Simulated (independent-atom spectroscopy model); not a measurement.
# ErSi₂Ni: ion backscattering

Material: ErSi₂Ni, density 7.326 g/cm³ (from a cell in the Crystallography Open Database). Calculated for a thin film: kinematic factor at the mean atomic weight, Rutherford cross section in the laboratory frame with L'Ecuyer screening, area = atoms × cross section. Energy loss, isotope splitting and nuclear resonances are left out, resolution is ideal, and atoms about as light as the ion give no peak.

Conditions: 2 MeV ⁴He ions, scattering angle 120°.

```
energy (keV)  assignment  relative intensity  kinematic factor  cross section (b/sr)
        1300          Si                 8.4            0.6500                 0.440
        1629          Ni                17.0            0.8147                  1.79
        1861          Er               100.0            0.9307                  10.5
```
